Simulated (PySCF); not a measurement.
## Data sheet of HFMg (SMILES [F][MgH])

| quantity | value | level | conditions |
|---|---|---|---|
| dipole moment | 1.51 D | B3LYP/def2-TZVPD, PySCF | [1] |
| dipole moment | 1.38 D | r2SCAN/def2-TZVPD, PySCF | [1] |
| highest occupied level | -8.14 eV | B3LYP/def2-TZVPD, PySCF | [1] |
| highest occupied level | -7.28 eV | r2SCAN/def2-TZVPD, PySCF | [1] |
| mean static polarisability | 27.2 bohr³ | B3LYP/def2-TZVPD, PySCF | [1] |
| mean static polarisability | 27.6 bohr³ | r2SCAN/def2-TZVPD, PySCF | [1] |
| orbital gap | 6.85 eV | B3LYP/def2-TZVPD, PySCF | [1] |
| orbital gap | 6.15 eV | r2SCAN/def2-TZVPD, PySCF | [1] |

[1] gas phase, geometry r2SCAN-D4/def2-TZVPD.

Read each number with its level of theory.
